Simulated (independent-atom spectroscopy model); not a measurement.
Calculated core-loss signals from Born partial cross sections, each subshell integrated from its own tabulated edge; fine structure, white lines and giant resonances are missing. Listed are K, p, d and f edges from 35 to 3200 eV; where a pair is split by more than 0.35 of the window only the lower edge is given, and overlap of windows is ignored. Conditions: 100 keV beam, collection semi-angle 10 mrad, window 100 eV.

Problem. Every element of the compound shows at least one peak. Which elements are present, and in what ratio?

```tsv
edge (eV)	relative intensity
89	100.0
346	62.4
685	14.5
1022	3.9
```

In this model the signal per atom, relative to the largest, is 1.00 for the peak at 89, 0.624 for the peak at 346, 0.0364 for the peak at 685.

Solution. CaZnF₄. Assignments: 89 Zn M2,3, 346 Ca L2,3, 685 F K, 1022 Zn L2,3. Intensity over signal per atom gives Zn 100.0/1.00 ≈ 100, Ca 62.4/0.624 ≈ 100, F 14.5/0.0364 ≈ 400, in the ratio 1 : 1 : 4.
